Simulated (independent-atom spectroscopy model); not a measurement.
**Core-loss edges of NaGaH₈N₂F₆**

Material: NaGaH₈N₂F₆, density 2.561 g/cm³ (from a DFT-relaxed cell). Calculated core-loss signals from Born partial cross sections, each subshell integrated from its own tabulated edge; fine structure, white lines and giant resonances are missing. Listed are K, p, d and f edges from 35 to 3200 eV; where a pair is split by more than 0.35 of the window only the lower edge is given, and overlap of windows is ignored.

Conditions: 100 keV beam, collection semi-angle 20 mrad, window 50 eV.

```tsv
edge (eV)	assignment	relative intensity	cross section (b)
100	Ga M2,3	100.0	12300
402	N K	37.6	2310
685	F K	32.2	658
1071	Na K	1.7	211
1116	Ga L3	3.2	389
```

No peak is listed for H: its lines are not excited, lie outside the range or fall under the cut.
